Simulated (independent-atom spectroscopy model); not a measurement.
Hg₂Sb₂O₇: neutron scattering length density

Material: Hg₂Sb₂O₇, density 8.92 g/cm³ (from a DFT-relaxed cell). Computed from tabulated neutron scattering lengths and cross sections; absorption goes as the wavelength, and magnetic scattering is left out.

Input settings:

```yaml
task: "neutron"
elements: ["Hg", "Sb", "O"]
counts: [2, 2, 7]
density: 8.92   # g/cm^3
wavelength: 6.0   # A
hydrogen: "none present"
```

Wavelength 6 Å.

* Scattering length density: 5.46 × 10⁻⁶ Å⁻²
* Absorption coefficient: 17.9 cm⁻¹
* Incoherent coefficient: 0.0937 cm⁻¹
* N × coherent cross section (no crystal structure): 0.553 cm⁻¹
* 1/e length, absorption and incoherent: 0.557 mm
* X-ray scattering length density at Cu Kα (rₑNΣf₁, Henke): 62.1 × 10⁻⁶ Å⁻²
